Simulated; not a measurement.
MgB$_{2}$ in I4/mmm

Space group I4/mmm (No. 139); a = b = 2.671 Å, c = 8.361 Å, α = β = γ = 90.00°

```csv
atom,site,symmetry,x,y,z
Mg,2a,4/mmm,0.0000,0.0000,0.0000
B,4e,4mm,0.0000,0.0000,0.2847
```

Problem. How many optical modes are there at Γ, of which symmetry, and which show in IR and Raman spectra?

Solution. Point group 4/mmm, 3 atoms in the primitive cell, 9 modes. Γ = A1g + Eg + 2A2u + 2Eu. Acoustic: A2u + Eu. IR active: A2u + Eu. Raman active: A1g + Eg. Silent: none. (Labels as in phonopy's character tables, standard setting.)

Relaxed structure: r2SCAN, not spin-polarised, no dispersion term. The cell is a decorated prototype, which may or may not be a known phase. (spglib and pymatgen; tolerance 0.01 Å.)
